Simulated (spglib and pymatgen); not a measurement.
BaAl4: a form to analyse

A powder of BaAl4 is tetragonal.

Simulated powder pattern, Co Kα, λ = 1.79026 Å (kinematic, ideal powder, no thermal factors, no anomalous dispersion; the 18 strongest lines at most, above 1 %, up to 2θ = 90°):

```tsv
2θ (°)	I/Imax (%)
18.14	24
24.41	66
32.21	35
35.79	86
36.76	13
37.21	100
46.20	44
50.02	8.0
52.24	33
52.93	18
59.78	39
60.44	12
66.51	16
67.40	14
72.27	25
76.68	6.2
78.72	9.1
79.59	23
```

**Question.** Index the lines and give the lattice centring and cell parameters.

**Answer.** Centring I, a = b = 4.5633 Å, c = 11.3551 Å, α = β = γ = 90.00°. Lines: 18.14° (002), 24.41° (101), 32.21° (110), 35.79° (103), 36.76° (004), 37.21° (112), 46.20° (200), 50.02° (202), 52.24° (105), 52.93° (211), 59.78° (213), 60.44° (204), 66.51° (116), 67.40° (220), 72.27° (215), 76.68° (310), 78.72° (303), 79.59° (312). The structure behind the pattern has space group I4/mmm (No. 139); the lines alone need not fix it.

Coordinates from mp-1903 of the Materials Project (computed, not measured). Analysis: spglib and pymatgen, 0.01 Å.
